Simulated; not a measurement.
Al (fcc (Cu type), space group No. 225) at seven volumes, PBEsol in a plane-wave PAW code, scaled uniformly. One row is withheld.

```tsv
V (Å³/atom)	P (GPa)
14.713	9.69
15.198	5.89
15.683	2.70
16.168	0.00
16.653	-2.27
17.138	-4.20
17.623	?
```

Fit the shown pressures and predict the withheld one.

P = (3/2)B₀(x^(7/2) − x^(5/2))[1 + (3/4)(B′ − 4)(x − 1)] with x = (V₀/V)^(2/3). Least squares on the six rows gives V₀ = 16.168 Å³/atom, B₀ = 82.5 GPa, B′ = 4.64. At V = 17.623, x = 0.9442 and P = -5.82 GPa. The run itself gave -5.82 GPa.

Space group Fm-3m (fcc (Cu type)). Symmetry was held in the PBEsol relaxation.

Potentials: the earlier of the program's two PAW sets. The files were generated under PBE; for other functionals the program regenerates the frozen cores, and for LDA and PBEsol the local potential too.
